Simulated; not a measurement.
CsH (CsCl type, space group No. 221), PBE (plane waves, PAW). The conduction-band minimum lies at X, with 3 equivalent valleys. Second derivatives d²E/dk² of the lowest band at one valley (eV·Å²), along Cartesian directions:

```
direction  d²E/dk²
---------  -------
[100]        18.06
[010]        18.06
[001]        23.47
[110]        18.06
[101]        20.76
[011]        20.76
```

**Question.** Find the principal effective masses, the density-of-states mass and the conductivity mass.

**Answer.** Off-diagonal terms follow from H_xy = H[110] − (H_xx + H_yy)/2, and m*/mₑ = 7.620 eV·Å² over each eigenvalue: 0.32, 0.42, 0.42. One valley's DOS mass (m₁m₂m₃)^(1/3) = 0.39, conductivity mass 3/(Σ 1/mᵢ) = 0.38 mₑ.

**Question.** What effective density of states Nc follows at 300 K for parabolic valleys?

**Answer.** Nc = 2.509e19 × 3 × (0.39)^(3/2) ≈ 1.8e19 cm⁻³.

Space group Pm-3m (CsCl type). The workflow started from a Materials Project entry (that database holds measured and hypothetical structures alike); the Crystallography Open Database copy checked does not list it. COD files the formula under space group No. 225, so this cell is another polymorph or a model. Whether it is the stable phase at ambient conditions was not checked. Symmetry was held in the PBE relaxation; whether a distortion lowers the energy is not shown. Spin–orbit coupling is left out wherever it is not named.

Potentials: the later of the program's two PAW sets.

Edges and masses are those of Kohn–Sham bands, whose gap is no quasiparticle gap.
